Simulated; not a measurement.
A starting guess for BeS:

```xyz
2
Lattice="0.0000 2.3990 2.3990 2.3990 0.0000 2.3990 2.3990 2.3990 0.0000" Properties=species:S:1:pos:R:3 pbc="T T T"
S      3.5984     3.5984     3.5984
Be     0.0000     0.0000     0.0000
```

**Question.** What pressure does DFT-PBEsol with PAW potentials find here?

**Answer.** 2.5 GPa.

**Question.** Cell and atoms are relaxed under the start's symmetry. What changes?

**Answer.** The volume grows by 2.5 % and the energy changes by -3 meV/atom; space group F-43m. Structure at the end of this first relaxation, on a 9×9×9 k-mesh:
```xyz
2
Lattice="0.0000 2.4187 2.4187 2.4187 0.0000 2.4187 2.4187 2.4187 0.0000" Properties=species:S:1:pos:R:3 pbc="T T T"
S      3.6280     3.6280     3.6280
Be     0.0000     0.0000     0.0000
```

Symmetry was held in the PBEsol relaxation.

Potentials: the later of the program's two PAW sets.
